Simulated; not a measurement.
K2Te (anti-fluorite, space group No. 225), a = b = c = 8.092 Å, α = β = γ = 90.00°; the cell used has 3 atoms.

Relaxed with PBEsol in a plane-wave PAW code. Indices refer to the conventional cell of Fm-3m, a = 8.0922 Å, b = 8.0922 Å, c = 8.0922 Å, α = 90.00°, β = 90.00°, γ = 90.00°.

Question: Simulate the powder diffraction pattern (Fe Kα, λ = 1.93735 Å; lines above 1 %) up to 2θ = 90°.

Answer: Simulated powder pattern, Fe Kα, λ = 1.93735 Å (kinematic, ideal powder, no thermal factors, no anomalous dispersion; the 30 strongest lines at most, above 1 %, up to 2θ = 90°):

```tsv
2θ (°)	d (Å)	I/Imax (%)	hkl
23.93	4.672	86	(111)
27.70	4.046	4.4	(200)
39.58	2.861	100	(220)
46.78	2.440	45	(311)
49.00	2.336	1.6	(222)
57.22	2.023	17	(400)
62.90	1.856	19	(331)
64.73	1.809	2.5	(420)
71.81	1.652	34	(422)
76.93	1.557	15	(511)+(333)
85.24	1.431	11	(440)
```

The first step of the workflow began from a Materials Project structure, measured or hypothetical; the Crystallography Open Database files this formula in space group No. 225, but the cells were not matched. Whether it is the stable phase at ambient conditions was not checked. The cell was relaxed with PBEsol under the symmetry of its start; whether a distortion lowers the energy is not shown. Spin–orbit coupling is left out wherever it is not named.

Potentials: the later of the program's two PAW sets.
